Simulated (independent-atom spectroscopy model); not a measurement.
Model calculation of the specular X-ray reflectivity by Parratt recursion with Névot-Croce roughness and Henke factors; no beam divergence or background; θ is the grazing angle of incidence, not 2θ. Photon energy 17479.3 eV (λ = 0.7093 Å).

Q: A film of Hf lies on GaAs (density 5.32 g/cm³, roughness 0.41 nm). What thickness, density and surface roughness give this curve?

(θ (°), log₁₀ R): (0.090, -0.04), (0.130, -0.06), (0.170, -0.14), (0.210, -0.33), (0.250, -0.90), (0.290, -1.97), (0.330, -1.69), (0.370, -1.73), (0.410, -2.18), (0.450, -2.91), (0.490, -2.66), (0.530, -2.50), (0.570, -2.68), (0.610, -3.18), (0.650, -3.52), (0.690, -3.20), (0.730, -3.13), (0.770, -3.34), (0.810, -3.79), (0.850, -3.92), (0.890, -3.68), (0.930, -3.64), (0.970, -3.85), (1.010, -4.21), (1.050, -4.26), (1.090, -4.09), (1.130, -4.08), (1.170, -4.27), (1.210, -4.54), (1.250, -4.57), (1.290, -4.45), (1.330, -4.46), (1.370, -4.62), (1.410, -4.82), (1.450, -4.85), (1.490, -4.79), (1.530, -4.81), (1.570, -4.94), (1.610, -5.08), (1.650, -5.11), (1.690, -5.09), (1.730, -5.12), (1.770, -5.22), (1.810, -5.33), (1.850, -5.37), (1.890, -5.37), (1.930, -5.41), (1.970, -5.49), (2.010, -5.58), (2.050, -5.62), (2.090, -5.64), (2.130, -5.69), (2.170, -5.75), (2.210, -5.82), (2.250, -5.87), (2.290, -5.90), (2.330, -5.95), (2.370, -6.00), (2.410, -6.06), (2.450, -6.11)

A: The curve was made with thickness 10.1 nm, density 12.25 g/cm³ and roughness 0.16 nm. In a fit the fringe spacing fixes the thickness, the fringe contrast, and the critical angle where the film's is the higher one, the density, and the decay at high angle the roughness. Three successive clear minima on this grid, from 1.25° to 1.65°, give λ/(2Δsin θ) ≈ 10 nm without a refraction correction.
